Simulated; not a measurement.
According to the unnamed program at the PBE level (PAW), NbSi$_{2}$ in the hexagonal phase (P6_422; Nb on 3c, Si on 6i) relaxes to a = 4.813 Å, c = 6.613 Å. Its formation energy from the elements is -0.56 eV/atom, with no fitted shifts.

Electronic character: metallic (no gap).

The workflow started from a Materials Project entry (that database holds measured and hypothetical structures alike); the Crystallography Open Database files this formula in space group No. 181, but the cells were not matched. Whether it is the stable phase at ambient conditions was not checked. The cell was relaxed with PBE under the symmetry of its start; its stability against distortions is not shown here. No spin polarisation was allowed. The references are the lowest solids computed at this level, not always the standard phases. Scalar-relativistic: spin–orbit coupling is off unless named, which matters more the heavier the elements.

Potentials: the later of the program's two PAW sets.
